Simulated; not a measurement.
Data:

Starting cell, SnSe (rock salt):

```
SnSe
1.0
    0.00000     3.03044     3.03044
    3.03044     0.00000     3.03044
    3.03044     3.03044     0.00000
Sn Se
1 1
Direct
  0.50000   0.50000   0.50000
  0.00000   0.00000   0.00000
```

The atoms are displaced by Q × the pattern below (from a DFPT mode at Γ, largest move 1; Q in Å), at fixed cell. It is one choice among 3 degenerate patterns.

```
atom      x      y       z
----  -----  -----  ------
Sn1   0.000  0.000   0.665
Se2   0.000  0.000  -1.000
```

The numbers are results of PBE (plane waves to 420 eV, PAW, scalar-relativistic), not measurements. k mesh 9×9×9 (Γ-centred), Fermi-Dirac smearing 0.05 eV. Energies are smeared free energies. With partly filled bands, energies and forces of such displacements shift with the k mesh and the smearing. At this level the bands of SnSe touch or barely overlap. SnSe was relaxed with its symmetry unable to fall. The relaxation of SnSe began in P3_121 and ended in this group. This is one of several known forms of SnSe; the measured ambient cells at hand have space group No. 62. ΔE is measured from the undisplaced structure.

The scan covers Q from -0.110 to 0.110 Å in 13 points.

Question: Which space group does the distorted structure have?

Answer: I4mm (No. 107), lowered from Fm-3m.

Question: Is the energy the same for equal positive and negative displacements?

Answer: Even: the same for both signs.

Question: What is the energy change at Q = 0.110 Å?

Answer: 1.4 meV/cell.

Question: What harmonic wavenumber does the curvature at Q = 0 give?

Answer: 30i cm⁻¹.

(A displaced cell: forces are minus the slopes of the energy, force constants its curvatures, and phonons follow from these.)
